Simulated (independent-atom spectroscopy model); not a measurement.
# Angle-resolved photoemission from 1.6 nm NbN on Si

Simulated: angle-resolved photoelectron peak ratio of a uniform film on a substrate, with effective attenuation lengths from TPP-2M inelastic mean free paths (nominal band gaps) corrected for elastic scattering by the single-scattering albedo, Dirac-Hartree-Slater cross sections, magic-angle geometry in the dipole approximation. Angles are from the surface normal. Film NbN (8.39 g/cm³) on Si (2.33 g/cm³), photon energy 1486.7 eV, peaks Nb 3p3/2 (film) and Si 2s (substrate).

Attenuation lengths: 1.45 nm for the film peak in the film, 1.68 nm for the substrate peak in the film and 2.75 nm in the substrate.

The ratio is R = R∞·[1 − exp(−d/(L_f cos θ))]/exp(−d/(L_s cos θ)), with L_f and L_s the first two lengths and R∞ = 2.905 the ratio of the bulk signals, which holds the third.

```csv
emission angle (°),film/substrate ratio
0,5.04
10,5.16
20,5.54
30,6.30
40,7.71
45,8.85
50,10.5
55,13.1
```
